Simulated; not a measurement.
Mg2H6Os:
```yaml
crystal:
  lattice:
    - [0.00000, 3.30922, 3.30922]
    - [3.30922, 0.00000, 3.30922]
    - [3.30922, 3.30922, 0.00000]
  atoms:
    - { symbol: Mg, position: [0.75000, 0.75000, 0.75000] }
    - { symbol: Mg, position: [0.25000, 0.25000, 0.25000] }
    - { symbol: H, position: [0.74436, 0.74436, 0.25564] }
    - { symbol: H, position: [0.25564, 0.25564, 0.74436] }
    - { symbol: H, position: [0.25564, 0.74436, 0.74436] }
    - { symbol: H, position: [0.74436, 0.25564, 0.25564] }
    - { symbol: H, position: [0.74436, 0.25564, 0.74436] }
    - { symbol: H, position: [0.25564, 0.74436, 0.25564] }
    - { symbol: Os, position: [0.00000, 0.00000, 0.00000] }
```

Tensor components refer to the Cartesian frame of this cell.

Question: Give the high-frequency dielectric tensor and the Born effective charge tensors of the independent atoms from DFPT, PBEsol in a plane-wave PAW code.

Answer: 
ε∞:
```
5.26  0.00  0.00
0.00  5.26  0.00
0.00  0.00  5.26
```
Z* of atom 1 (Mg), rows: field, columns: displacement, in e:
```
2.14  0.00  0.00
0.00  2.14  0.00
0.00  0.00  2.14
```
Z* of atom 3 (H), rows: field, columns: displacement, in e:
```
 0.23   0.00   0.00
 0.00   0.23   0.00
 0.00   0.00  -0.70
```
Z* of atom 9 (Os), rows: field, columns: displacement, in e:
```
-3.82   0.00   0.00
 0.00  -3.82   0.00
 0.00   0.00  -3.82
```

Space group Fm-3m. The first step of the workflow began from a Materials Project structure, measured or hypothetical; the Crystallography Open Database copy checked does not list it. Whether it is the stable phase at ambient conditions was not checked. Symmetry was held in the PBEsol relaxation; whether a distortion lowers the energy is not shown. No spin polarisation was allowed. Scalar-relativistic: spin–orbit coupling is off unless named, which matters more the heavier the elements.

Potentials: the later of the program's two PAW sets.
